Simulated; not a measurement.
Q: Monolayer TiP4Si2 (MA2Z4 (octahedral core, outer Z over the far inner Z)-type, P-3m1 in the vacuum cell, 7 atoms) is relaxed with DFT-PBE with PAW potentials. What in-plane lattice and thickness result?

A: a = 3.538 Å; 9.29 Å between the outermost nuclei.

Electronic character: metallic. Work function: 5.10 eV.

The layer was typed in or built on a layer type; whether it exists free-standing was not checked. The PBE relaxation kept the symmetry of its start; whether a distortion lowers the energy is not shown. No spin polarisation was allowed.

Potentials: the later of the program's two PAW sets.
